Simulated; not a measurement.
SrRuO$_{3}$:
```
SrRuO3
1.0
    3.92269     0.00000     0.00000
    0.00000     3.92269     0.00000
    0.00000     0.00000     3.92269
Sr Ru O
1 1 3
Cartesian
  1.96134   1.96134   1.96134
  0.00000   0.00000   0.00000
  1.96134   0.00000   0.00000
  0.00000   1.96134   0.00000
  0.00000   0.00000   1.96134
```
The run is spin-polarised; directions of the spins, atom by atom: 0 ↑ 0 0 0.

Relaxed with HSE06.

Task: Give the Bader charges and basin volumes of the independent atoms, DFT-HSE06 with PAW potentials.

Result: 

| atom | Bader charge (e) | Bader volume (Å³) |
|---|---|---|
| Sr1 | +1.65 | 15.6 |
| Ru2 | +1.90 | 10.0 |
| O3 | -1.19 | 11.6 |

Space group Pm-3m (cubic perovskite). The first step of the workflow began from a Materials Project structure, measured or hypothetical; the Crystallography Open Database copy checked does not list it. COD files the formula under space group No. 62. Its standing as an ambient phase is unchecked. The cell was relaxed with HSE06 under the symmetry of its start; whether a distortion lowers the energy is not shown. Magnetic state: ferromagnetic, chosen from 4 collinear starts compared on coarse meshes with r²SCAN (ties went to the first, and starts can fall back to one state), not a proven ground state. Other orbital occupations within this spin state were not tried.

Potentials: the earlier of the program's two PAW sets.
